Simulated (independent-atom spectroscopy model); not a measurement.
## NdTe: microprobe k-ratios

Material: NdTe, density 7.284 g/cm³ (from a cell in the Crystallography Open Database). k-ratios are calculated against notional pure-element standards by Monte Carlo with 8000 tracks; absorption is included, secondary fluorescence is not, and H to Be give no line.

Beam 15 keV at normal incidence, take-off angle 52.5°.

| line | mass share (%) | k-ratio | k / mass fraction | escaping fraction | mean depth (nm) |
| --- | --- | --- | --- | --- | --- |
| Nd Lα | 53.1 | 0.507 | 0.96 | 0.91 | 200 |
| Te Lα | 46.9 | 0.450 | 0.96 | 0.91 | 220 |

Run: 0.68 s of CPU time on 1 thread of Intel(R) Xeon(R) Processor @ 2.60GHz (shared host), peak memory 0.87 GiB. The time includes the standards where they had not yet been cached.
